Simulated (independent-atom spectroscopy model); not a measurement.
# Angle-resolved photoemission from 0.78 nm Ni on MgO

Simulated: angle-resolved photoelectron peak ratio of a uniform film on a substrate, with effective attenuation lengths from TPP-2M inelastic mean free paths (nominal band gaps) corrected for elastic scattering by the single-scattering albedo, Dirac-Hartree-Slater cross sections, magic-angle geometry in the dipole approximation. Angles are from the surface normal. Film Ni (8.65 g/cm³) on MgO (3.58 g/cm³), photon energy 5414.7 eV, peaks Ni 2s (film) and Mg 1s (substrate).

Attenuation lengths: 4.53 nm for the film peak in the film, 4.26 nm for the substrate peak in the film and 7.19 nm in the substrate.

The ratio is R = R∞·[1 − exp(−d/(L_f cos θ))]/exp(−d/(L_s cos θ)), with L_f and L_s the first two lengths and R∞ = 1.225 the ratio of the bulk signals, which holds the third.

```tsv
emission angle (°)	film/substrate ratio
0	0.233
10	0.237
20	0.249
30	0.273
40	0.313
45	0.343
50	0.383
55	0.438
```
